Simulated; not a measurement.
Each is relaxed and computed with plane-wave PAW PBEsol. Which is the only one with a gap?
(A) Sr2CaWO6, I4/m (Pearson symbol tI20)
(B) CaZn2Sb2, P-3m1 (Ca on 1a, Zn on 2d, Sb on 2d)
(C) CaZn2Ge2, I4/mmm (Ge on 4e, Ca on 2a, Zn on 4d)
(D) Si2W, P6_222 (Si on 6j, W on 3d)

A, Sr2CaWO6, I4/m (Pearson symbol tI20). Sr2CaWO6: gap 3.05 eV (indirect); CaZn2Sb2: metal; Si2W: metal; CaZn2Ge2: metal. Not the usual ambient phase: Si2W, P6_222 (Si on 6j, W on 3d). Standing as an ambient phase not checked: Sr2CaWO6, I4/m (Pearson symbol tI20); CaZn2Sb2, P-3m1 (Ca on 1a, Zn on 2d, Sb on 2d); CaZn2Ge2, I4/mmm (Ge on 4e, Ca on 2a, Zn on 4d). Unstable at this level: CaZn2Ge2, I4/mmm (Ge on 4e, Ca on 2a, Zn on 4d). All cells were relaxed under the symmetry of their starts (and spin orders); stability against distortions was not tested throughout. Rows with no word on spin ran without spin polarisation. Scalar-relativistic: spin–orbit coupling is off unless named, which matters more the heavier the elements.

Potentials: the later of the program's two PAW sets.
